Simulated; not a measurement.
Relaxation of BaScSi

All numbers below come from DFT PBE, scalar-relativistic, plane waves, PAW. (420 eV cutoff, 12×12×8 k-mesh, Gaussian smearing of 0.10 eV, no spin polarisation)

What was changed in BaAlSi: Al → Sc on all its sites, cell and atoms relaxed.

Input:

```yaml
crystal:
  lattice:
    - [4.6398625537, 0.0, 0.0]
    - [-2.3199312768, 4.0182388415, 0.0]
    - [0.0, 0.0, 5.5517102347]
  atoms:
    - { symbol: Ba, position: [0.0, 0.0, 0.0] }
    - { symbol: Sc, position: [0.6666666667, 0.3333333333, 0.5] }
    - { symbol: Si, position: [0.3333333333, 0.6666666667, 0.5] }
basis:
  ecutwfc: 420
kpoints:
  mp_grid: { grid: [12, 12, 8] }
hamiltonian:
  xc: pbe
scf:
  occupations: { method: gaussian, width: 0.1 }
output:
  forces: true
  stress: true
  eigenvalues: true
relax:
  adjacent_minimum: "off"
  f_tol: 0.01
  max_steps: 60
  cell: { stress_tol: 0.1 }
```

F is the free energy. Steps run on the plane waves of an earlier cell, but the last one, and at times one on the way, on a freshly chosen basis, so a repeated geometry can differ a little in energy.

Steps:

```csv
step,F − F(1) (eV),largest force component (eV/Å),V (Å³/atom),P (GPa)
1,0.0000,0.000,34.502,-1.32
2,-0.0939,0.000,33.259,-1.03
3,-0.1355,0.000,31.433,0.25
4,-0.1379,0.000,31.449,-0.10
5,-0.1380,0.000,31.412,0.00
6,-0.1376,0.000,31.412,0.00
```

Relaxed structure:

```yaml
crystal:
  lattice:
    - [4.68682, 0.00000, 0.00000]
    - [-2.34341, 4.05890, 0.00000]
    - [0.00000, 0.00000, 4.95370]
  atoms:
    - { symbol: Ba, position: [0.00000, 0.00000, 0.00000] }
    - { symbol: Sc, position: [0.66667, 0.33333, 0.50000] }
    - { symbol: Si, position: [0.33333, 0.66667, 0.50000] }
```

The structure is hexagonal, space group P-6m2 (No. 187). The conventional cell has a = 4.687 Å, b = 4.687 Å, c = 4.954 Å, α = 90.00°, β = 90.00°, γ = 120.00°. Ba (site symmetry -6m2) is surrounded by 6 Sc at 3.67 Å and 6 Si at 3.67 Å. Around Sc (site symmetry -6m2) lie 3 Si at 2.71 Å. Si (site symmetry -6m2) has 3 Sc at 2.71 Å as nearest neighbours.

The run converged. The run took roughly 80 core-seconds.